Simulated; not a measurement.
Consider the following.

MoRu:
Space group P4/mmm (No. 123); a = b = 2.745 Å, c = 3.807 Å, α = β = γ = 90.00°

```
atom  site  symmetry       x       y       z
----  ----  --------  ------  ------  ------
Ru      1a     4/mmm  0.0000  0.0000  0.0000
Mo      1d     4/mmm  0.5000  0.5000  0.5000
```

This is the PBEsol-relaxed structure.

Question: All from PBEsol in a plane-wave PAW code, unless another level is named. Predict the formation energy from the elements (no fitted shifts).

Answer: 0.064 eV/atom.

Question: Predict the density of states at the Fermi level.

Answer: 1.1 states/eV per atom (mean over ±0.08 eV).

Question: Next, the gap with spin–orbit coupling?

Answer: none (metallic).

The start of the workflow was typed in or built on a structure type; neither database checked (COD, Materials Project) lists it. Whether it is the stable phase at ambient conditions was not checked. The PBEsol relaxation kept the symmetry of its start; of distortions, only those at the zone centre were tested. No spin polarisation was allowed. Axis ratios of metals converge slowly with the k-mesh, so a and c are less sure than the volume. The references are the lowest solids computed at this level, not always the standard phases. Spin–orbit coupling is left out wherever it is not named.

Potentials: the earlier of the program's two PAW sets. The files were generated under PBE; for other functionals the program regenerates the frozen cores, and for LDA and PBEsol the local potential too.
